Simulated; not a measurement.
Formation energies at 0 K from the unnamed program at the PBEsol level (PAW), against the elements in the same set-up, with no fitted corrections:

```json
[
 {"phase": "NiGe, Pnma (Ni on 4c, Ge on 4c)", "ΔH_f (eV/atom)": "-0.371"},
 {"phase": "Ni3Ge, Cu3Au type", "ΔH_f (eV/atom)": "-0.343"}
]
```

Task: Is Ni7Ge4, P-6m2 (Pearson symbol hP11) stable against these phases and the elements? Estimate its formation energy too.

Result: Its ΔH_f is -0.322 eV/atom. The lowest competing mixture is 0.55 Ni3Ge + 0.45 NiGe (fractions of atoms) at -0.356 eV/atom, so it lies 33 meV/atom above it and would decompose. The full set behind this holds at least three quarters of the ordered compounds of these elements in the selection from the Crystallography Open Database that was checked; others could only leave it as far above the lowest mixture or further, not make it stable.

Standing as an ambient phase not checked: Ni7Ge4, P-6m2 (Pearson symbol hP11); Ni3Ge, Cu3Au type. All cells were relaxed under the symmetry of their starts (and spin orders); stability against distortions was not tested throughout. Rows with no word on spin ran without spin polarisation. Scalar-relativistic: spin–orbit coupling is off unless named, which matters more the heavier the elements.

Potentials: the later of the program's two PAW sets.

Formation energies count from the lowest solids of the elements computed at the same level: ferromagnetic fcc Ni (run with spin polarisation) and diamond-type Ge.
